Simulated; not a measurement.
LuAlN$_{2}$:
```cif
data_AlLuN2
_chemical_formula_sum 'Lu1 N2 Al1'
_space_group_name_H-M_alt 'P3m1'
_space_group_IT_number 156
_space_group_name_Hall 'P 3 -2"'
_cell_length_a 3.42499
_cell_length_b 3.42499
_cell_length_c 5.41601
_cell_angle_alpha 90.000
_cell_angle_beta 90.000
_cell_angle_gamma 120.000
loop_
_atom_site_label
_atom_site_type_symbol
_atom_site_symmetry_multiplicity
_atom_site_Wyckoff_symbol
_atom_site_fract_x
_atom_site_fract_y
_atom_site_fract_z
_atom_site_occupancy
Lu1 Lu 1 b 0.33333 0.66667 0.99468 1
N1 N 1 b 0.33333 0.66667 0.41341 1
Al1 Al 1 c 0.66667 0.33333 0.50786 1
N2 N 1 c 0.66667 0.33333 0.85405 1
```

Relaxed at zero pressure with plane-wave PAW PBE.

**Question.** The volume is lowered by 3 % and shape and atoms relax at that volume. What pressure results, and how do the axes share the change?

**Answer.** 4.5 GPa; a -1.0 %, b -1.0 %, c -0.9 %; the energy rises by 6 meV/atom.

**Question.** The gap sampled on the k-mesh is 2.05 eV before. And after?

**Answer.** 2.15 eV.

**Question.** Give the new structure.

**Answer.** 
Space group P3m1 (No. 156); a = 3.389 Å, b = 3.389 Å, c = 5.365 Å, α = 90.00°, β = 90.00°, γ = 120.00°

```
atom  site  symmetry       x       y       z
----  ----  --------  ------  ------  ------
Lu      1b       3m.  0.3333  0.6667  0.9957
N       1b       3m.  0.3333  0.6667  0.4141
Al      1c       3m.  0.6667  0.3333  0.5067
N       1c       3m.  0.6667  0.3333  0.8535
```

The phase is kept; no other phase was compared at this pressure.

The start of the workflow was typed in or built on a structure type; neither database checked (COD, Materials Project) lists it. Its standing as an ambient phase is unchecked. Symmetry was held in the PBE relaxation; its stability against distortions is not shown here. Spin–orbit coupling is left out wherever it is not named.

Potentials: the earlier of the program's two PAW sets.
